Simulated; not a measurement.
**PaZn (CsCl-type structure)**

Level of theory: DFT, PBEsol, scalar-relativistic, collinear spin; plane waves to 420 eV with PAW datasets, Γ-centred 10×10×10 mesh, 0.05 eV Gaussian smearing. The datasets are the program's generated set soft_2.

```
Pa Zn
1.0
     3.45107    0.00000    0.00000
     0.00000    3.45107    0.00000
     0.00000    0.00000    3.45107
Pa Zn
1 1
Direct
  0.00000 0.00000 0.00000
  0.50000 0.50000 0.50000
```

This is a trial structure made by placing the elements on a prototype's sites, so it needn't be the stable form.

Magnetic state: non-magnetic, site spin moments none.

Task: Which orbitals carry the states at the Fermi level, and how many states are there?

Result: Within 0.1 eV of it: Pa 5f 66 %, Pa 6d 28 % (shares among the projected shells; no valence p shell of Pa is among them). The density of states at the Fermi level is about 4.5 states/eV per cell, averaged over 0.3 eV.

Density of states (tetrahedra, averaged over 0.5 eV; states/eV per cell of 2 atoms; energy in eV from the Fermi level):

| E (eV) | DOS |
| --- | --- |
| -6.60 | 0.1 |
| -6.10 | 0.2 |
| -5.60 | 0.3 |
| -5.10 | 0.6 |
| -4.60 | 2.1 |
| -4.10 | 0.7 |
| -3.60 | 0.0 |
| -3.10 | 0.3 |
| -2.60 | 0.7 |
| -2.10 | 1.5 |
| -1.60 | 1.7 |
| -1.10 | 1.6 |
| -0.60 | 2.3 |
| -0.10 | 3.5 |
| 0.40 | 8.0 |
| 0.90 | 8.5 |
| 1.40 | 7.1 |
| 1.90 | 1.8 |
| 2.40 | 2.4 |
| 2.90 | 1.8 |
| 3.40 | 1.2 |
| 3.90 | 1.6 |

With 25 valence electrons in the calculation's cell and no magnetic order, the bands, two electrons each, can't all be full or empty: band theory demands a metal. (Only strong correlation, outside this picture, could make a Mott insulator of it.)

For elements this heavy, spin–orbit coupling would shift levels and gaps; it isn't included here. The run wasn't fully tested for a lower electronic state. The starting moments died out; a magnetic state reached from other starts isn't excluded.

Run time: the run behind this (2 atoms in its input, 2 SCF iterations) took 8.5 s on 4 threads (processor not recorded). The program was a development build.
